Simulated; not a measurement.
CeS:
```
CeS
1.0
    0.00000     2.80089     2.80089
    2.80089     0.00000     2.80089
    2.80089     2.80089     0.00000
Ce S
1 1
Direct
  0.00000   0.00000   0.00000
  0.50000   0.50000   0.50000
```

Relaxed with PBEsol. Special points in fractions of this cell's reciprocal vectors: Γ (0.000, 0.000, 0.000); X (0.500, 0.000, 0.500); U (0.625, 0.250, 0.625); K (0.375, 0.375, 0.750); L (0.500, 0.500, 0.500); W (0.500, 0.250, 0.750).

Task: List the band energies nearest the Fermi level at these points for PBEsol with spin–orbit coupling (plane waves, PAW).

Result: In eV from the Fermi level; about four levels below and three above (degenerate sets whole), none deeper than 8.9 eV; points with the same levels are listed once.

```
k                    below                          above
-  -----------------------  -----------------------------
Γ  -3.20 -3.20 -3.20 -3.20  0.06 0.06 0.14 0.14 0.14 0.14
X  -3.09 -3.09 -2.11 -2.11            0.23 0.23 0.24 0.24
U  -3.62 -3.62 -0.77 -0.77            0.18 0.18 0.21 0.21
L  -4.93 -4.93 -4.91 -4.91            0.03 0.03 0.13 0.13
W  -0.18 -0.18 -0.14 -0.14            0.24 0.24 0.49 0.49
```

Space group Fm-3m (rock salt). The workflow started from an entry of the Crystallography Open Database (COD). Its standing as an ambient phase is unchecked. The PBEsol relaxation kept the symmetry of its start; whether a distortion lowers the energy is not shown. The workflow began spin-polarised and lost its moments. The cell computed holds one magnetic atom, so no antiferromagnetic order was within reach. The 4f shell is in the valence. No Hubbard U is applied. The bands are thus those of a non-magnetic state with itinerant 4f electrons at the Fermi level. Real CeS has localised 4f moments on Ce, and a magnetic state may lie lower in energy.

Potentials: the later of the program's two PAW sets.
